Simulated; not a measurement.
Ga (Cmcm), relaxed with LDA (plane waves, PAW): a = 7.5377 Å, b = 4.5117 Å, c = 4.5035 Å, α = 90.00°, β = 90.00°, γ = 90.00°.

- B₀ by P(V) fit (GPa) = 56.7
- highest Γ mode, no LO–TO term (cm⁻¹) = 249

Task: The same phase is relaxed and computed with PBEsol in the same code. What are the cell and these values now?

Result: a = 7.654 Å, b = 4.570 Å, c = 4.545 Å, α = β = γ = 90.00°.

- B₀ by P(V) fit (GPa) = 51.0
- highest Γ mode, no LO–TO term (cm⁻¹) = 243

Not the usual ambient phase: Ga, Cmcm (Ga on 8g). All cells were relaxed under the symmetry of their starts (and spin orders); stability against distortions was not tested throughout. Spin–orbit coupling is left out wherever it is not named.

Potentials: the earlier of the program's two PAW sets. The files were generated under PBE; for other functionals the program regenerates the frozen cores, and for LDA and PBEsol the local potential too.

The program is a plane-wave DFT code.
